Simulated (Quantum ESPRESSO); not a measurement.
## Si2Ge4AlAs (input and log of a self-consistent run)

Simulated, not a measurement. The program is pw.x of Quantum ESPRESSO 7.5 (plane-wave density functional theory). The cell is made up: 8 atoms on a zincblende/diamond lattice, with randomly drawn elements, strain and displacements, not relaxed. PseudoDojo standard norm-conserving files (v0.5 for PBE, v0.4.1 for LDA and PBEsol) set the functional; there is no spin polarisation, spin-orbit coupling or dispersion term, and the masses in the input are unused placeholders.

Input:

```
&control calculation='scf', pseudo_dir='./dojo.nc.sr.pbe.v0_5.standard.upf', outdir='./o', disk_io='low', tprnfor=.true., tstress=.true. /
&system ibrav=0, nat=8, ntyp=4, nbnd=51, ecutwfc=84.00895049, nosym=.true., tot_charge=0,
 occupations='smearing', smearing='fd', degauss=0.0073498644
/
&electrons conv_thr=7.350e-09, electron_maxstep=60, /
ATOMIC_SPECIES
Al 1.0 Al.upf
As 1.0 As.upf
Ge 1.0 Ge.upf
Si 1.0 Si.upf
CELL_PARAMETERS angstrom
5.4884 0.0 0.0
0.0 5.4884 0.0
0.0 0.0 5.4884
ATOMIC_POSITIONS angstrom
Si -0.0135 -0.0234 -0.0283
Ge 0.023 2.7335 2.7084
Al 2.7328 0.0632 2.7008
Ge 2.7784 2.8236 0.0904
Ge 1.2215 1.3475 1.3054
Ge 1.4314 4.0939 4.0885
Si 4.0846 1.3736 4.0886
As 4.0551 4.1092 1.3126
K_POINTS automatic
6 6 6 1 1 1
```

The log is shortened where brackets say so; the opening notice, blank lines, dates and the lines on written files are dropped, and the path of the files is cut. It prints rydbergs, bohrs and kilobars, and counts compression as positive stress.

```
     Program PWSCF v.7.5
     Parallel version (MPI & OpenMP), running on       4 processor cores
     Number of MPI processes:                 4
     Threads/MPI process:                     1
     [start-up lines left out]
     bravais-lattice index     =            0
     lattice parameter (alat)  =      10.3716  a.u.
     unit-cell volume          =    1115.6652 (a.u.)^3
     number of atoms/cell      =            8
     number of atomic types    =            4
     number of electrons       =        82.00
     number of Kohn-Sham states=           51
     kinetic-energy cutoff     =      84.0090  Ry
     charge density cutoff     =     336.0358  Ry
     scf convergence threshold =      7.3E-09
     mixing beta               =       0.7000
     number of iterations used =            8  plain     mixing
     Exchange-correlation= PBE
                           (   1   4   3   4   0   0   0)
     [axes and pseudopotential details left out]
   Cartesian axes
     site n.     atom                  positions (alat units)
         1        Si     tau(   1) = (  -0.0024597  -0.0042635  -0.0051563  )
         2        Ge     tau(   2) = (   0.0041907   0.4980504   0.4934772  )
         3        Al     tau(   3) = (   0.4979229   0.0115152   0.4920924  )
         4        Ge     tau(   4) = (   0.5062313   0.5144669   0.0164711  )
         5        Ge     tau(   5) = (   0.2225603   0.2455178   0.2378471  )
         6        Ge     tau(   6) = (   0.2608046   0.7459187   0.7449348  )
         7        Si     tau(   7) = (   0.7442242   0.2502733   0.7449530  )
         8        As     tau(   8) = (   0.7388492   0.7487064   0.2391590  )
     number of k points=   108  Fermi-Dirac smearing, width (Ry)=  0.0073
     Number of k-points >= 100: set verbosity='high' to print them.
     Dense  grid:   116129 G-vectors     FFT dimensions: (  64,  64,  64)
     Estimated max dynamical RAM per process >     476.53 MB
     Estimated total dynamical RAM >       1.78 GB
     Initial potential from superposition of free atoms
     starting charge      81.9928, renormalised to      82.0000
     Starting wfcs are   57 randomized atomic wfcs
     total cpu time spent up to now is        7.5 secs
     per-process dynamical memory:   406.3 Mb
     Self-consistent Calculation
     iteration #  1     ecut=    84.01 Ry     beta= 0.70
     Davidson diagonalization with overlap
     ethr =  1.00E-02,  avg # of iterations =  4.3
     Threshold (ethr) on eigenvalues was too large:
     Diagonalizing with lowered threshold
     Davidson diagonalization with overlap
     ethr =  2.56E-04,  avg # of iterations =  6.6
     total cpu time spent up to now is       47.3 secs
     total energy              =    -948.13907016 Ry
     estimated scf accuracy    <       0.22629175 Ry
     iteration #  2     ecut=    84.01 Ry     beta= 0.70
     Davidson diagonalization with overlap
     ethr =  2.76E-04,  avg # of iterations =  2.5
     total cpu time spent up to now is       63.2 secs
     total energy              =    -948.14818137 Ry
     estimated scf accuracy    <       0.06915481 Ry
     iteration #  3     ecut=    84.01 Ry     beta= 0.70
     Davidson diagonalization with overlap
     ethr =  8.43E-05,  avg # of iterations =  2.6
     total cpu time spent up to now is       79.4 secs
     total energy              =    -948.16874408 Ry
     estimated scf accuracy    <       0.02072449 Ry
     iteration #  4     ecut=    84.01 Ry     beta= 0.70
     Davidson diagonalization with overlap
     ethr =  2.53E-05,  avg # of iterations =  3.0
     total cpu time spent up to now is       94.9 secs
     total energy              =    -948.17247534 Ry
     estimated scf accuracy    <       0.00040006 Ry
     iteration #  5     ecut=    84.01 Ry     beta= 0.70
     Davidson diagonalization with overlap
     ethr =  4.88E-07,  avg # of iterations =  9.0
     total cpu time spent up to now is      117.8 secs
     total energy              =    -948.17261824 Ry
     estimated scf accuracy    <       0.00007850 Ry
     iteration #  6     ecut=    84.01 Ry     beta= 0.70
     Davidson diagonalization with overlap
     ethr =  9.57E-08,  avg # of iterations =  2.5
     total cpu time spent up to now is      134.0 secs
     total energy              =    -948.17263420 Ry
     estimated scf accuracy    <       0.00001355 Ry
     iteration #  7     ecut=    84.01 Ry     beta= 0.70
     Davidson diagonalization with overlap
     ethr =  1.65E-08,  avg # of iterations =  2.0
     total cpu time spent up to now is      150.7 secs
     total energy              =    -948.17263747 Ry
     estimated scf accuracy    <       0.00000112 Ry
     iteration #  8     ecut=    84.01 Ry     beta= 0.70
     Davidson diagonalization with overlap
     ethr =  1.37E-09,  avg # of iterations =  2.9
     total cpu time spent up to now is      168.3 secs
     total energy              =    -948.17263774 Ry
     estimated scf accuracy    <       0.00000013 Ry
     iteration #  9     ecut=    84.01 Ry     beta= 0.70
     Davidson diagonalization with overlap
     ethr =  1.54E-10,  avg # of iterations =  2.4
     total cpu time spent up to now is      185.4 secs
     total energy              =    -948.17263778 Ry
     estimated scf accuracy    <       0.00000001 Ry
     iteration # 10     ecut=    84.01 Ry     beta= 0.70
     Davidson diagonalization with overlap
     ethr =  1.55E-11,  avg # of iterations =  3.1
     total cpu time spent up to now is      204.0 secs
     End of self-consistent calculation
     [lines on levels left out]
!    total energy              =    -948.17263778 Ry
     estimated scf accuracy    <          2.0E-09 Ry
     smearing contrib. (-TS)   =      -0.00129027 Ry
     internal energy E=F+TS    =    -948.17134752 Ry
     The total energy is F=E-TS. E is the sum of the following terms:
     one-electron contribution =    -571.16358975 Ry
     hartree contribution      =     335.31521202 Ry
     xc contribution           =    -230.77519164 Ry
     ewald contribution        =    -481.54777814 Ry
     convergence has been achieved in  10 iterations
     Forces acting on atoms (cartesian axes, Ry/au):
     atom    1 type  4   force =    -0.01940561   -0.00236914   -0.06326699
     atom    2 type  3   force =    -0.02770726   -0.00401678    0.04215039
     atom    3 type  1   force =    -0.02033456    0.00907848    0.00274468
     atom    4 type  3   force =    -0.06429794   -0.11712507   -0.09221253
     atom    5 type  3   force =     0.05653814   -0.00691080    0.00565990
     atom    6 type  3   force =    -0.01422448    0.03374903    0.00483814
     atom    7 type  4   force =     0.01502451    0.00942420    0.02969997
     atom    8 type  2   force =     0.07440720    0.07817007    0.07038644
     Total force =     0.237157     Total SCF correction =     0.000245
     Computing stress (Cartesian axis) and pressure
          total   stress  (Ry/bohr**3)                   (kbar)     P=      104.20
   0.00070568   0.00019058   0.00020666          103.81       28.04       30.40
   0.00019058   0.00070918   0.00022188           28.04      104.32       32.64
   0.00020666   0.00022188   0.00071010           30.40       32.64      104.46
     init_run     :      7.21s CPU      7.42s WALL (       1 calls)
     electrons    :    194.25s CPU    196.46s WALL (       1 calls)
     forces       :      2.24s CPU      2.25s WALL (       1 calls)
     stress       :      7.69s CPU      7.69s WALL (       1 calls)
     [timing details left out]
     PWSCF        :   3m31.52s CPU   3m34.00s WALL
     JOB DONE.
```

In other units: free energy -12900.546 eV for the cell, pressure 10.42 GPa, largest force component 3.011 eV/Å. A rerun of this cell at 1437 eV and a 8 x 8 x 8 mesh moved values by no more than 0.003 eV in energy, 0.02 GPa in stress and 0.004 eV/Å in force.